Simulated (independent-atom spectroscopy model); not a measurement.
Calculated for a thin film: kinematic factor at the mean atomic weight, Rutherford cross section in the laboratory frame with L'Ecuyer screening, area = atoms × cross section. Energy loss, isotope splitting and nuclear resonances are left out, resolution is ideal, and atoms about as light as the ion give no peak. Conditions: 1.5 MeV ⁴He ions, scattering angle 160°.

Task: Every element of the compound shows at least one peak. Which elements are present, and in what ratio?

```
energy (keV)  relative intensity
        1084                47.0
        1174                82.1
        1211               100.0
```

In this model the signal per atom, relative to the largest, is 0.470 for the peak at 1084, 0.821 for the peak at 1174, 1.00 for the peak at 1211.

Result: TiCuGe. Assignments: 1084 Ti, 1174 Cu, 1211 Ge. Intensity over signal per atom gives Ti 47.0/0.470 ≈ 100, Cu 82.1/0.821 ≈ 100, Ge 100.0/1.00 ≈ 100, in the ratio 1 : 1 : 1.
